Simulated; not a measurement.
TlCl (CsCl type, Pm-3m) at seven volumes, plane-wave PAW LDA, scaled uniformly. One row is withheld.

```
V (Å³/atom)  P (GPa)  gap on the k-mesh (eV)
-----------  -------  ----------------------
22.938          4.50                    1.28
23.694          2.72                    1.38
24.450          1.23                    1.48
25.206          0.00                    1.57
25.962             ?                       ?
26.718         -1.89                    1.73
27.475         -2.61                    1.80
```

Problem. Fit the shown pressures and predict the withheld one.

Solution. P = (3/2)B₀(x^(7/2) − x^(5/2))[1 + (3/4)(B′ − 4)(x − 1)] with x = (V₀/V)^(2/3). Least squares on the six rows gives V₀ = 25.205 Å³/atom, B₀ = 37.6 GPa, B′ = 5.06. At V = 25.962, x = 0.9805 and P = -1.03 GPa. The run itself gave -1.04 GPa.

Problem. Do the same for the gap.

Solution. A parabola in y = ln(V/V₀) gives E_g = 1.57 + (2.9)y + (-2)y² eV; at y = 0.0296 that is 1.65 eV. The run gave 1.65 eV.

The LDA relaxation kept the symmetry of its start; phonons on a q-mesh show no instability. The volume moved by -15 % from the start of the relaxation. LDA tends to overbind and give too small cells, so V₀ is not to be read as the measured volume. Scalar-relativistic: spin–orbit coupling is off unless named, which matters more the heavier the elements.

Potentials: the later of the program's two PAW sets.
